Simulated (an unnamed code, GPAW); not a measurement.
This is a calculation of Ta2C for GPAW 26.7.0 (ASE script). Atoms were shifted at random by some hundredths of an Å from the given cell, which wasn't relaxed again for these runs. 

File run.py:

```python
from ase import Atoms
from ase.dft.bandgap import bandgap
from ase.io import write
from ase.units import GPa
from gpaw import GPAW, PW, setup_paths

setup_paths.insert(0, '.')

atoms = Atoms(['Ta', 'Ta', 'C'],
              cell=[[3.1059, 0.0, 0.0],
                    [-1.55295, 2.6897883016, 0.0],
                    [0.0, 0.0, 4.9464]],
              scaled_positions=[[0.678654, 0.341423, 0.751769],
                                [0.329861, 0.666212, 0.259168],
                                [0.010999, -0.00045, 0.005995]],
              pbc=True)

calc = GPAW(mode=PW(800),
            xc='PBEsol',
            kpts={'size': (10, 10, 6), 'gamma': True},
            occupations={'name': 'fermi-dirac', 'width': 0.05},
            nbands=29,
            convergence={'density': 1e-05, 'energy': 1e-05},
            maxiter=150,
            txt='gpaw.txt')
atoms.calc = calc
energy = atoms.get_potential_energy()
forces = atoms.get_forces()
stress = atoms.get_stress()
calc.write('gs.gpw')
write('result.traj', atoms)
print(f'Energy: {energy:.6f} eV')
print('Forces (eV/A):')
print(forces.round(4))
print('Stress (GPa):', (stress / GPa).round(3))
print('Fermi level:', round(calc.get_fermi_level(), 4), 'eV')
print(f'Gap: {bandgap(calc)[0]:.4f} eV, direct: {bandgap(calc, direct=True)[0]:.4f} eV')
```

Potentials or basis: PAW data sets generated in the run's folder for this functional, pw.

Run with:

```sh
$ gpaw-setup -f PBEsol C Ta
$ OMP_NUM_THREADS=1 python run.py
```

What does the same run look like in the unnamed code? Potentials or basis there: unnamed-code PAW, cutoff 420 eV.

As run (cutoffs and basis follow the program's own potentials, and thresholds, step limits or extra output files can differ):

The input input.yaml:

```yaml
crystal:
  lattice:
    - [3.1059, 0.0, 0.0]
    - [-1.55295, 2.6897883016, 0.0]
    - [0.0, 0.0, 4.9464]
  atoms:
    - { symbol: Ta, position: [0.678654, 0.341423, 0.751769] }
    - { symbol: Ta, position: [0.329861, 0.666212, 0.259168] }
    - { symbol: C, position: [0.010999, -0.00045, 0.005995] }
hamiltonian:
  xc: pbesol
  pseudopotentials: { kind: paw }
kpoints:
  mp_grid: { grid: [10, 10, 6] }
scf:
  occupations: { method: fermi_dirac, width: 0.05 }
output:
  forces: true
  stress: true
  eigenvalues: true
```

Potentials or basis: unnamed-code PAW.

The run is started by

```console
$ dft run input.yaml --threads 1 --pin off --max-ram 3584MiB --backend cpu --events-out ev --progress --plain --runs-dir out
```

Both were run:

|  | GPAW | unnamed code |
| --- | --- | --- |
| Pressure | -3.1 GPa | -3.5 GPa |
| Largest force | 0.551 eV/Å | 0.546 eV/Å |
| Energy over the undisturbed cell | 4.7 meV/atom | 4.9 meV/atom |

The unnamed code's pressure holds a Pulay term of +0.18 GPa for its cutoff of 420 eV, which the other run lacks.

The unnamed code's potentials were made for PBE.

Where the unnamed code's input types no cutoff or centring, it takes its own default and a Γ-centred mesh.

Pressure is positive in compression.

Wall-clock times with 3 atoms in the input: PBEsol single point in the unnamed code, 41 s on one thread of Intel Xeon at 2.3 GHz. Time covers all that its run computed. The hosts were shared with other jobs. The unnamed code was a development build.
